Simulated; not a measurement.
# Will it converge? LaPd2

We look at LaPd2: a generated cell with substituted elements and displaced atoms (not relaxed), with 3 atoms per cell.

```xyz
3
Lattice="0.1124 3.7273 -0.0551 3.6549 0.1124 0.0790 1.7875 1.9869 -4.6358" Properties=species:S:1:pos:R:3 pbc="T T T"
La    2.0239    5.6622   -4.5784
Pd    1.8397    1.9597   -1.6376
Pd    3.6237    3.8892   -3.1465
```

Numbers behind element symbols give the atom's place in this list.

Level of theory: DFT, PBE, PAW, plane waves, scalar-relativistic.

```
Plane-wave cutoff : 420 eV
k-point mesh      : 7×7×6 (Γ-centred)
Occupations       : Fermi–Dirac smearing, 0.1 eV
Valence electrons : 47
Spin              : off
```

The starting density is a sum of atomic densities corrected by a trained network, so it is already close to self-consistency.

Default run: converged in 7 iterations, with no gap on the k-mesh. The search for lower states is off, and runs that name a mixer don't switch to direct minimisation.

Question: What happens with Fermi–Dirac smearing, width 2.0 eV (limit 80 iterations)?

Answer: Converged in 9 iterations: free energy shifted by -5554 meV/atom, zero-width estimate shifted by -118 meV/atom, so these numbers say nothing of the material, forces change by up to 1.192 eV/Å, pressure 32.7 GPa against 3.2.

Question: Change to density-residual threshold 1e-2 eV. Does it converge, and to what?

Answer: Converged in 6 iterations: the same free energy, the program's other tests kept it going past the loose threshold.

Question: Change to one k-point (Gamma), no switch to direct minimisation (limit 80 iterations). Does it converge, and to what?

Answer: Converged in 8 iterations: free energy shifted by -1062 meV/atom, forces change by up to 2.948 eV/Å, pressure 1.5 GPa against 3.2.

Question: Change to Broyden, β 0.7, preconditioner Resta (limit 80 iterations). Does it converge, and to what?

Answer: Converged in 8 iterations: the same free energy, Resta's filter was dropped, as the levels read as a metal's, so the mixing went unfiltered.

Run times: 5 timed runs behind this (inputs of 3 atoms) needed 0.43 to 12 s of wall time each (median 6.8 s), on 2 threads of Intel Xeon 6975P-C (Granite Rapids). Launch command: `dft run input.yaml --threads 2 --pin off --max-ram 5120MiB --backend cpu --events-out ev --progress --plain --runs-dir out`. The hosts were shared, so the times are rough. The program was a development build.
